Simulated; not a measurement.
Given:

V5Ge3:
```xyz
16
Lattice="7.2604 0.0000 0.0000 -3.6302 6.2877 0.0000 0.0000 0.0000 4.9399" Properties=species:S:1:pos:R:3 pbc="T T T"
V      0.0000     4.1918     0.0000
V      3.6302     2.0959     2.4700
V      3.6302     2.0959     0.0000
V      0.0000     4.1918     2.4700
Ge     4.4354     0.0000     1.2350
Ge     2.2177     3.8411     3.7049
Ge    -2.2177     3.8411     1.2350
Ge     2.8251     0.0000     3.7049
Ge     1.4125     2.4466     1.2350
Ge    -1.4125     2.4466     3.7049
V      1.8224     0.0000     1.2350
V      0.9112     1.5782     3.7049
V     -0.9112     1.5782     1.2350
V      5.4381     0.0000     3.7049
V      2.7190     4.7095     1.2350
V     -2.7190     4.7095     3.7049
```
The run is spin-polarised.

This is the r²SCAN-relaxed structure.

Task: All from the unnamed program at the r²SCAN level (PAW), unless another level is named. Predict the Bader charges.

Result: V +0.78 to +0.85, Ge -1.37 e.

Space group P6_3/mcm. The workflow started from an entry of the Crystallography Open Database (COD). Whether it is the stable phase at ambient conditions was not checked. Symmetry was held in the r²SCAN relaxation, as lowered by the spin order; whether a distortion lowers the energy is not shown. Spin order of the final state: ferrimagnetic, chosen from 2 collinear starts compared on coarse meshes (ties went to the first, and starts can fall back to one state), not a proven ground state. Other orbital occupations within this spin state were not tried.

Potentials: the later of the program's two PAW sets.
